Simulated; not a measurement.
SiRu:
```
CELL_PARAMETERS angstrom
      2.93585     0.00000     0.00000
      0.00000     2.93585     0.00000
      0.00000     0.00000     2.93585
ATOMIC_POSITIONS crystal
  Si 0.50000 0.50000 0.50000
  Ru 0.00000 0.00000 0.00000
```

Relaxed with PBE. Special points in fractions of this cell's reciprocal vectors: Γ (0.000, 0.000, 0.000); X (0.000, 0.500, 0.000); M (0.500, 0.500, 0.000); R (0.500, 0.500, 0.500).

Problem. List the band energies nearest the Fermi level at these points for PBE in a plane-wave PAW code.

Solution. In eV from the Fermi level; about four levels below and three above (degenerate sets whole), none deeper than 8.9 eV; points with the same levels are listed once.

| k | below | above |
|---|---|---|
| Γ | -5.03 -5.03 -0.93 -0.93 -0.93 | 2.55 2.55 2.55 |
| X | -4.08 -3.31 -3.31 -0.60 | 1.09 5.43 8.64 8.64 |
| M | -4.24 -4.24 -2.46 -2.46 | 0.61 3.10 4.32 |
| R | -7.00 -7.00 -7.00 -3.32 | 0.72 0.72 2.75 2.75 2.75 |

Space group Pm-3m (CsCl type). The first step of the workflow began from a Materials Project structure, measured or hypothetical; the Crystallography Open Database copy checked does not list it. Whether it is the stable phase at ambient conditions was not checked. The cell was relaxed with PBE under the symmetry of its start; whether a distortion lowers the energy is not shown. The run is not spin-polarised. Scalar-relativistic: spin–orbit coupling is off unless named, which matters more the heavier the elements.

Potentials: the later of the program's two PAW sets.
